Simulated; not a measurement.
# TeSe3 and its competing phases

Method: DFT PBE, scalar-relativistic, plane waves, PAW. All cells share a 420 eV cutoff and Γ-centred k meshes spaced about 0.3 Å⁻¹ or finer (0.25 for metals, 2π included). No spin polarisation.

The zero of energy is the elements' standard structures at the same level; no fitted shifts are applied.

All energies are static (0 K, no zero-point motion). Weakly bound directions are ill-defined at this level, which has no dispersion term (TeSe2 C2). These runs have no spin–orbit coupling, which can matter for Te. The reference forms of Se and Te are held partly by dispersion forces, which this level lacks.

The competitors are the elements and 2 reference phases of this chemical system (from databases or known types: TeSe, TeSe2), relaxed at the same level; other known phases may be missing.

The candidate was reached from: random cell.

```
CELL_PARAMETERS angstrom
2.92395 -4.14323 0.00000
2.92395 4.14323 0.00000
0.00000 0.00000 4.14198
ATOMIC_POSITIONS crystal
Te 0.00000 0.00000 0.50000
Se 0.50000 0.50000 0.50000
Se 0.74847 0.25153 0.00000
Se 0.25153 0.74847 0.00000
```

Q: Into what would it decompose?

A: Its formation energy is 0.131 eV/atom. The lowest competing mixture at this composition is this:

```
phase  space group             source  share of atoms  ΔE_f (eV/atom)
   Se            -            element          0.2500           0.000
TeSe2   C2 (No. 5)  Materials Project          0.7500          -0.010
```

The mixture lies at -0.007 eV/atom, and the candidate lies 138 meV/atom above it. The candidate matches no cell in the subsets of the Crystallography Open Database and the Materials Project at hand. It is metastable at best. Phonons aren't part of this comparison.
